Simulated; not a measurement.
Q: Write an input for a single-point calculation of RaF2 with PBEsol (scalar-relativistic), a cutoff of 600 eV (density cutoff 5 times that), a Γ-centred 8×8×8 mesh and Gaussian smearing of 0.05 eV, without spin polarisation. Forces, stress and eigenvalues are wanted. The structure:
```
CELL_PARAMETERS angstrom
-1.8744671925 1.8744671925 4.5878379596
1.8744671925 -1.8744671925 4.5878379596
1.8744671925 1.8744671925 -4.5878379596
ATOMIC_POSITIONS crystal
Ra 0.0000000000 0.0000000000 0.0000000000
F 0.3353000000 0.3353000000 0.0000000000
F 0.6647000000 0.6647000000 0.0000000000
```

A: 
```yaml
crystal:
  lattice:
    - [-1.8744671925, 1.8744671925, 4.5878379596]
    - [1.8744671925, -1.8744671925, 4.5878379596]
    - [1.8744671925, 1.8744671925, -4.5878379596]
  atoms:
    - { symbol: Ra, position: [0.0, 0.0, 0.0] }
    - { symbol: F, position: [0.3353, 0.3353, 0.0] }
    - { symbol: F, position: [0.6647, 0.6647, 0.0] }
basis:
  ecutwfc: 600
  ecutrho_ratio: 5
kpoints:
  mp_grid: { grid: [8, 8, 8] }
hamiltonian:
  xc: pbesol
scf:
  occupations: { method: gaussian, width: 0.05 }
output:
  forces: true
  stress: true
  eigenvalues: true
```

Run as written, it has 34 valence electrons, 2163 plane waves at Γ, 16 symmetry operations and 59 irreducible k-points; it took 10 SCF iterations in all. 

This is a trial structure; measured cells of the compound in the Crystallography Open Database are in space group Fm-3m.

Cost: the PBEsol single point behind this (3 atoms in its input) took 8.1 s of wall time on 4 threads (processor not recorded). The program was a development build.
